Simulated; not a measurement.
Li$_{3}$Sb (space group Fm-3m)

```cif
data_Li12Sb4
_chemical_formula_sum 'Li12 Sb4'
_space_group_name_H-M_alt 'Fm-3m'
_space_group_IT_number 225
_space_group_name_Hall '-F 4 2 3'
_cell_length_a 6.54492
_cell_length_b 6.54492
_cell_length_c 6.54492
_cell_angle_alpha 90.000
_cell_angle_beta 90.000
_cell_angle_gamma 90.000
loop_
_atom_site_label
_atom_site_type_symbol
_atom_site_symmetry_multiplicity
_atom_site_Wyckoff_symbol
_atom_site_fract_x
_atom_site_fract_y
_atom_site_fract_z
_atom_site_occupancy
Li1 Li 4 b 0.50000 0.50000 0.50000 1
Li2 Li 8 c 0.25000 0.25000 0.25000 1
Sb1 Sb 4 a 0.00000 0.00000 0.00000 1
```
(The calculation used a cell of 4 atoms; values per cell refer to that cell.)

Trigonal deformation path: ratio = (stretch along [111]) / (stretch normal to [111]), with the cubic cell at 1. The volume and the fractional atomic positions are held. The atoms could lower the energy by moving, so these are clamped-ion values.

These are r2SCAN (plane waves to 500 eV, PAW, scalar-relativistic) values and carry that method's errors. Energies are extrapolated to zero smearing. Stress and pressure are positive under compression. Left out: 4 of 17 points, with atoms too close for the PAW data. Meshes differ from point to point; differences under 0.01 eV/atom mean nothing. k meshes: 11×11×11, 12×12×12, 13×13×13. σ∥ − σ⊥ is the stress along the axis minus that across it. Li3Sb was relaxed with its symmetry unable to fall. Spin-orbit coupling is left out, though Sb is heavy. The zero of ΔE is the cubic cell at ratio 1.

```csv
ratio,ΔE (eV/atom),P (GPa),σ∥ − σ⊥ (GPa)
0.611,1.22,15.8,79.0
0.669,0.77,10.0,59.4
0.726,0.46,6.0,43.8
0.783,0.26,3.3,31.1
0.840,0.13,1.6,20.7
0.897,0.05,0.6,12.2
0.954,0.01,0.1,5.0
1.000,0.00,0.0,0.0
1.011,0.00,0.0,-1.2
1.069,0.02,0.2,-6.5
1.126,0.05,0.6,-11.1
1.183,0.10,1.1,-15.3
1.240,0.16,1.7,-18.9
```

What the scan shows:

```
Item                                                   Value
-----------------------------------------  -----------------
Starting structure (ratio 1) on this path  an energy minimum
```

(Under strain, the slope of the energy per volume gives the stress and its curvature an elastic modulus.)
